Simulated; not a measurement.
## Profile along the Ge–Fe line in hypothetical FeGe (rock salt)

hypothetical FeGe (rock salt)

```xyz
2
Lattice="0.0000 2.5109 2.5109 2.5109 0.0000 2.5109 2.5109 2.5109 0.0000" Properties=species:S:1:pos:R:3 pbc="T T T"
Ge     0.0000     0.0000     0.0000
Fe     2.5109     2.5109     2.5109
```

Fields along a shortest Ge–Fe line of a {100} plane (2.51 Å), from Ge to Fe, interpolated on the slice's grid (step about 0.1 Å). Level of theory: r2SCAN (plane waves to 500 eV, PAW, scalar-relativistic). k mesh 16×16×16. Inside the PAW spheres the values are not all-electron values, and peaks at nuclei hang on which shells count as valence. FeGe was placed on the rocksalt prototype; in this space group it isn't among the measured cells at hand, so it is a hypothetical phase, unless it forms under other conditions; the measured ambient cells at hand have space group No. 198. FeGe was relaxed with its symmetry unable to fall. Relaxed FeGe ends ferromagnetic. Other magnetic orders were not checked, so this need not be the ground state.

| distance from Ge (Å) | valence electron density (e/Å³) | spin density, up minus down (e/Å³) | electron localisation function | ELF of the up spins | ELF of the down spins |
|---|---|---|---|---|---|
| 0.00 | 56.97 | -0.04 | x | x | x |
| 0.25 | 27.44 | -0.02 | x | x | x |
| 0.50 | 4.44 | 0.00 | 0.12 | 0.13 | 0.12 |
| 0.75 | 0.94 | -0.01 | 0.37 | 0.37 | 0.38 |
| 1.00 | 0.47 | -0.01 | 0.49 | 0.46 | 0.52 |
| 1.25 | 0.37 | 0.00 | 0.48 | 0.40 | 0.57 |
| 1.51 | 0.47 | 0.04 | 0.22 | 0.20 | 0.26 |
| 1.76 | 1.51 | 0.18 | 0.33 | 0.29 | 0.41 |
| 2.01 | 7.62 | 1.11 | 0.58 | 0.49 | 0.71 |
| 2.26 | 23.41 | 4.68 | x | x | x |
| 2.51 | 35.77 | 7.67 | x | x | x |

x: too close to a nucleus for the ELF to mean much.

Density on the Ge–Fe line (2.51 Å) at its density minimum, 1.3 Å from Ge: 0.37 e/Å³. ELF at that point: 0.4. ELF maximum in the middle third of the Ge–Fe line: 0.53, 1.1 Å from Ge.
